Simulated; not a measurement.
**Data sheet: TaS₂ (DFT)**

TaS₂:
```xyz
6
Lattice="1.6790 0.9693 13.2617 -1.6790 0.9693 13.2617 0.0000 -1.9387 13.2617" Properties=species:S:1:pos:R:3 pbc="T T T"
Ta     0.0000     0.0000     3.3033
Ta     0.0000     0.0000    36.4912
S      0.0000     0.0000    15.0242
S      0.0000     0.0000    21.6726
S      0.0000     0.0000    31.3681
S      0.0000     0.0000    24.7848
```

Space group R3m (No. 160); conventional cell a = 3.358 Å, b = 3.358 Å, c = 39.785 Å, α = 90.00°, β = 90.00°, γ = 120.00°.

Method: PBE (plane waves, PAW). The cell and atoms are relaxed at this level. Other levels are named where they apply.

**Cell and energy**

```json
{
  "volume_per_atom": "21.58 Å³",
  "density": "6.28 g/cm³",
  "Formation energy from the elements (no fitted shifts)": "-1.06 eV/atom"
}
```

**Electronic structure**

```json
{
 "electronic_character": "metallic (no gap)",
 "Density of states at the Fermi level": "0.61 states/eV per atom (mean over ±0.08 eV)"
}
```

**Magnetism**

```json
{
  "magnetic_order": "non-magnetic (starting moments vanished)"
}
```

The first step of the workflow began from a Materials Project structure, measured or hypothetical; the Crystallography Open Database copy checked does not list it. It is not the phase usual at ambient conditions (space group No. 164). The PBE relaxation kept the symmetry of its start; its stability against distortions is not shown here. The workflow began spin-polarised and lost its moments. A crystal of weakly bound layers computed without a dispersion correction: the cell and the soft elastic constants depend strongly on that. The references are the lowest solids computed at this level, not always the standard phases. Spin–orbit coupling is left out wherever it is not named.

Potentials: the later of the program's two PAW sets.
